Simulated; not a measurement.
SiRh in space group Pnma (No. 62; Si on 4c, Rh on 4c) under volume change, DFT-PBEsol with PAW potentials, shape and atoms relaxed at each volume.

```tsv
V (Å³/atom)	E − E(relaxed) (meV/atom)	P (GPa)
12.281	[?]	[?]
12.686	[?]	[?]
13.091	8.4	6.85
13.496	0.0	0.00
13.901	7.5	-5.77
14.306	28.4	-10.63
14.711	60.5	-14.59
```

### Question
Complete the blanks.

### Answer

- 12.686, E − E(relaxed) (meV/atom): 35.4
- 12.686, P (GPa): 14.61
- 12.281, E − E(relaxed) (meV/atom): 83.5
- 12.281, P (GPa): 23.84

### Question
What does a third-order Birch–Murnaghan fit give for V₀, B₀ and B′?

### Answer
V₀ = 13.50 Å³/atom, B₀ = 206 GPa, B′ = 4.4.

The first step of the workflow began from a Materials Project structure, measured or hypothetical; the Crystallography Open Database copy checked does not list it. COD files the formula under space group No. 14, so this cell is another polymorph or a model. Whether it is the stable phase at ambient conditions was not checked. The cell was relaxed with PBEsol under the symmetry of its start; of distortions, only those at the zone centre were tested. No spin polarisation was allowed.

Potentials: the earlier of the program's two PAW sets. The files were generated under PBE; for other functionals the program regenerates the frozen cores, and for LDA and PBEsol the local potential too.
